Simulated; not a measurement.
Values for one crystal, relaxed and computed with DFT-PBE with PAW potentials; other levels are named.

| Property | Result |
|---|---|
| Volume per atom | 22.20 Å³ |
| Electronic character | metallic (no gap) |
| Density of states at the Fermi level | 0.50 states/eV per atom (mean over ±0.08 eV) |
| Formation energy from the elements (no fitted shifts) | -1232 meV/atom |

Q: Which of these materials gives this?
(A) TiC, P6_3/mmc (Ti on 2c, C on 2d)
(B) SnGe, Pmma (Ge on 2e, Sn on 2f)
(C) MgTiNO, P4/nmm (Pearson symbol tP16)
(D) Ti4SnS8, P-3m1 (Pearson symbol hP13)

A: D, Ti4SnS8, P-3m1 (Pearson symbol hP13)

The start of the workflow was typed in or built on a structure type; neither database checked (COD, Materials Project) lists it. Whether it is the stable phase at ambient conditions was not checked. Symmetry was held in the PBE relaxation; whether a distortion lowers the energy is not shown. The workflow began spin-polarised and lost its moments. The references are the lowest solids computed at this level, not always the standard phases. Scalar-relativistic: spin–orbit coupling is off unless named, which matters more the heavier the elements.

Potentials: the earlier of the program's two PAW sets.
